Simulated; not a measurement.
The cell whose phonons are given is a generated cell of TiC: the first start was made by placing the elements on the sites of a structure type, and the end was not matched to a known phase here, so it may be hypothetical. Known forms of TiC include space group No. 225.

Phonons of a relaxed structure of TiC by density-functional perturbation theory (low response-accuracy setting, no LO–TO term) at Γ and zone-boundary points with q components 0 or ½ of the primitive reciprocal vectors. These are r2SCAN (plane waves to 500 eV, PAW, scalar-relativistic) values and carry that method's errors. Γ-centred k-mesh 16×16×16, Fermi–Dirac smearing 0.05 eV. The values are rounded to 5 cm⁻¹; in metals and narrow-gap cells they move by 10 % and more with mesh and smearing.

```yaml
crystal:
  lattice:
    - [0.00000, 2.74096, 2.74096]
    - [2.74096, 0.00000, 2.74096]
    - [2.74096, 2.74096, 0.00000]
  atoms:
    - { symbol: Ti, position: [0.75000, 0.75000, 0.75000] }
    - { symbol: Ti, position: [0.50000, 0.50000, 0.50000] }
    - { symbol: C, position: [0.00000, 0.00000, 0.00000] }
    - { symbol: C, position: [0.25000, 0.25000, 0.25000] }
```

Space group Fd-3m (No. 227), AFLOW prototype AB_cF16_227_a_b (B32, as in NaTl).

```
q                                      wavenumbers (cm⁻¹; i marks imaginary)
-----------  ---------------------------------------------------------------
Γ                                       370i (×3), 0 (×3), 95 (×3), 190 (×3)
L (½, 0, 0)  325i (×2), 295i, 235i (×2), 215i, 150i (×2), 70i, 220 (×2), 295
X (½, ½, 0)   280i (×2), 245i (×2), 240i (×2), 120i (×2), 135 (×2), 315 (×2)
```

It is dynamically unstable: imaginary modes at Γ (370i cm⁻¹), L (½, 0, 0) (325i cm⁻¹), X (½, ½, 0) (280i cm⁻¹).

Following the mode at Γ (one member of a degenerate set): The pattern moves Ti by 0.06, C by 1.00 (largest amplitude of each element, relative to the largest of all) and lowers the symmetry to Imma (No. 74) in a cell of 4 atoms. On relaxation it does not go back: it reaches Imma (No. 74), 1.73 eV/atom below the parent; volume +4.3 %.

TiC is modelled in the orthorhombic space group Imma (No. 74), Pearson symbol oI8. Conventional cell: a = 2.635 Å, b = 3.014 Å, c = 10.813 Å, α = β = γ = 90.00°. Ti on 4e sees 6 C at 2.230–2.322 Å and 2 Ti at 2.635 Å and 6 Ti at 3.014–3.056 Å. C on 4e has 2 C at 1.533 Å and 6 Ti at 2.230–2.322 Å. (Neighbours: up to the widest gap in distance over summed covalent radii, below 1.35, at either atom; cation-cation and far metal-metal contacts left out.)
(The calculation used a cell of 4 atoms; values per cell refer to that cell.)

Following the mode at L (½, 0, 0) (one member of a degenerate set): The pattern moves Ti by 0.07, C by 1.00 (largest amplitude of each element, relative to the largest of all) and lowers the symmetry to P-1 (No. 2) in a cell of 8 atoms. On relaxation it does not go back: it reaches C2/m (No. 12), 2.23 eV/atom below the parent; volume -6.2 %.

```cif
data_C4Ti4
_chemical_formula_sum 'Ti4 C4'
_space_group_name_H-M_alt 'C2/m'
_space_group_IT_number 12
_space_group_name_Hall '-C 2y'
_cell_length_a 8.05864
_cell_length_b 3.05274
_cell_length_c 3.16882
_cell_angle_alpha 90.000
_cell_angle_beta 97.644
_cell_angle_gamma 90.000
loop_
_atom_site_label
_atom_site_type_symbol
_atom_site_symmetry_multiplicity
_atom_site_Wyckoff_symbol
_atom_site_fract_x
_atom_site_fract_y
_atom_site_fract_z
_atom_site_occupancy
Ti1 Ti 4 i 0.14064 0.00000 0.22695 1
C1 C 4 i 0.42439 0.00000 0.33146 1
```
(The calculation used a cell of 4 atoms; values per cell refer to that cell.)

No spin polarisation in the result.
